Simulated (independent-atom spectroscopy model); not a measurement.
# Ion backscattering of NaAg₂

Material: NaAg₂, density 6.377 g/cm³ (from a cell in the Crystallography Open Database). Calculated for a thin film: kinematic factor at the mean atomic weight, Rutherford cross section in the laboratory frame with L'Ecuyer screening, area = atoms × cross section. Energy loss, isotope splitting and nuclear resonances are left out, resolution is ideal, and atoms about as light as the ion give no peak.

Conditions: 2.3 MeV ⁴He ions, scattering angle 165°.

```tsv
energy (keV)	assignment	relative intensity	kinematic factor	cross section (b/sr)
1152	Na	2.6	0.5007	0.115
1988	Ag	100.0	0.8642	2.22
```

Task: How do the shares of the listed intensity compare with the atomic fractions?

Result: Ag: 97.5 % of the intensity, 66.7 % of the atoms; Na: 2.5 % of the intensity, 33.3 % of the atoms. The Rutherford cross section grows roughly as Z².
